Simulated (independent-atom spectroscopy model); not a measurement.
Calculated thin-foil intensities (RBEB ionisation, xraylib yields and rates) for an ideal detector. Only a fixed set of main lines is modelled (Kα, Kβ; from Sc Lℓ, Lη, Lα, Lβ1-4,6,15, Lγ1-3; from Gd Mα and Mβ, which are rough), and Siegbahn partners within 80 eV are merged at their weighted mean. Lines under 0.5 % are left out. Conditions: 100 keV beam, spectrum up to 20 keV.

Q: Every element of the compound shows at least one peak. Which elements are present, and in what ratio?

```
energy (keV)  relative intensity
       0.525                99.2
       1.902                 3.8
       1.996                 1.1
       2.166               100.0
       2.257                35.8
       2.312                0.64
       2.329                 8.1
       2.367                 2.4
       2.462                0.89
       2.664                 1.2
       3.485                 3.1
       3.780                 1.0
       3.936                80.8
       4.221                36.2
       4.292                14.8
       4.371                0.66
       4.508                11.3
       4.803                 5.2
       5.065                 3.2
      16.521                12.7
      16.615                24.2
      18.617                 6.1
      18.952                0.90
```

In this model the signal per atom, relative to the largest, is 0.496 for the peak at 0.525, 1.00 for the peak at 2.166, 0.808 for the peak at 3.936.

A: NbIO₂. Assignments: 0.525 O Kα1,2, 1.902 Nb Lℓ, 1.996 Nb Lη, 2.166 Nb Lα1,2, 2.257 Nb Lβ1, 2.312 Nb Lβ6, 2.329 Nb Lβ3,4, 2.367 Nb Lβ2,15, 2.462 Nb Lγ1, 2.664 Nb Lγ2,3, 3.485 I Lℓ, 3.780 I Lη, 3.936 I Lα1,2, 4.221 I Lβ1, 4.292 I Lβ3,4, 4.371 I Lβ6, 4.508 I Lβ2,15, 4.803 I Lγ1, 5.065 I Lγ2,3, 16.521 Nb Kα2, 16.615 Nb Kα1, 18.617 Nb Kβ1,3, 18.952 Nb Kβ2. Intensity over signal per atom gives O 99.2/0.496 ≈ 200, Nb 100.0/1.00 ≈ 100, I 80.8/0.808 ≈ 100, in the ratio 2 : 1 : 1.
